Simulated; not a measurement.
**Fields on a plane of TiO2 (anatase)**

```
CELL_PARAMETERS angstrom
     -1.86965     1.86965     4.72756
      1.86965    -1.86965     4.72756
      1.86965     1.86965    -4.72756
ATOMIC_POSITIONS crystal
  Ti 0.75000 0.25000 0.50000
  Ti 0.00000 0.00000 0.00000
  O  0.95798 0.45798 0.50000
  O  0.79202 0.79202 0.00000
  O  0.54202 0.04202 0.50000
  O  0.20798 0.20798 0.00000
```

The slice is a (001) plane (indices of the conventional cell) through the point (0.208, 0.208, 0.000) (fractional), spanned by u = [101] and v = [011] in vectors of this cell: u (3.74 Å) and v (3.74 Å, at 90° to u). It covers one period; positions are fractions (u, v).

Atoms on it: O at (0.00, 0.00). Other atoms lie within 1 Å of the plane.

Computed with LDA (plane waves to 420 eV, PAW, scalar-relativistic). k mesh 12×12×12. Inside the PAW spheres the values are not all-electron values, and peaks at nuclei hang on which shells count as valence. The relaxation of TiO2 began in C2/c and ended in this group. TiO2 is run without spin polarisation. TiO2 was relaxed with its symmetry unable to fall.

```
|99998776556789999999876556778999|
|99988766556788999998876556678899|
|99887765555678899988765555677889|
|88877655555567888887665555567788|
|77766554444556777776554444556677|
|66665544444455666665544444455666|
|55554443333444555554443333444555|
|44444333333334444444333333334444|
|33333332233334444444333322333333|
|33322222223334444444333222222233|
|22222222223344444444433222222222|
|11111112233444555554443322111111|
|00111112233445555555443322111110|
|00000112233445555555443322110000|
|00000112233445555555443322110000|
|00000112233455556555543322110000|
|00000112233445555555443322110000|
|00000112233445555555443322110000|
|00111112233445555555443322111110|
|11111112233444555554443322111111|
|22222222223344444444433222222222|
|33322222223334444444333222222233|
|33333332233334444444333322333333|
|44444333333334444444333333334444|
|55554443333444555554443333444555|
|66665544444455666665544444455666|
|77766554444556777776554444556677|
|88877655555567888887665555567788|
|99887765555678899988765555677889|
|99988766556788999998876556678899|
|99998776556789999999876556778999|
|99998776666789999999876666778999|
```
Scale: ten equal steps from -1.71 (start of '0') to 0.89 (end of '9'), in the order '0123456789'. Values: log₁₀ of the valence density in e/Å³. The map has 32 points along u (one character each, u = 0 at the left) and 32 along v (v = 0 in the bottom row). The scale is logarithmic, as a density can span decades between atoms and voids.

```tsv
v \ u	0.00	0.12	0.25	0.38	0.50	0.62	0.75	0.88
0.88	x	x	<2.0	x	x	x	<2.0	x
0.75	7.8	8.1	5.7	<2.0	<2.0	<2.0	5.7	8.1
0.62	10.1	9.8	8.8	6.7	5.4	6.7	8.8	9.8
0.50	10.3	10.2	9.6	7.6	x	7.6	9.6	10.2
0.38	10.1	9.8	8.8	6.8	5.4	6.7	8.8	9.8
0.25	7.8	8.1	5.7	<2.0	<2.0	<2.0	5.7	8.1
0.12	x	x	<2.0	x	x	x	<2.0	x
0.00	x	x	<2.0	x	x	x	<2.0	x
```

Values: electrostatic potential energy of an electron, from the cell's mean, in eV. Points within 0.8 Å of a nucleus are blanked (x), as the pseudised field means little there. Values under 2 eV are set to 2. The zero, the cell's mean, hangs on the PAW cores.
